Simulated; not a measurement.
Al$_{2}$Au (fluorite or antifluorite type, Fm-3m), a = b = c = 6.0099 Å, α = β = γ = 90.00°; the cell used has 3 atoms.

Relaxed with plane-wave PAW r²SCAN. Indices refer to the conventional cell of Fm-3m, a = b = c = 6.010 Å, α = β = γ = 90.00°.

Q: Simulate the powder diffraction pattern (neutron, λ = 1.5401 Å; lines above 1 %) up to 2θ = 90°.

A: Simulated powder pattern, neutron, λ = 1.5401 Å (kinematic, ideal powder, no thermal factors, coherent scattering alone; the 30 strongest lines at most, above 1 %, up to 2θ = 90°):

| 2θ (°) | d (Å) | I/Imax (%) | hkl |
|---|---|---|---|
| 25.64 | 3.470 | 47 | (111) |
| 42.50 | 2.125 | 100 | (220) |
| 50.30 | 1.812 | 41 | (311) |
| 61.66 | 1.502 | 27 | (400) |
| 67.90 | 1.379 | 26 | (331) |
| 77.76 | 1.227 | 80 | (422) |
| 83.48 | 1.157 | 27 | (511)+(333) |

The cell was relaxed with r²SCAN under the symmetry of its start. Spin–orbit coupling is left out wherever it is not named.

Potentials: the earlier of the program's two PAW sets.
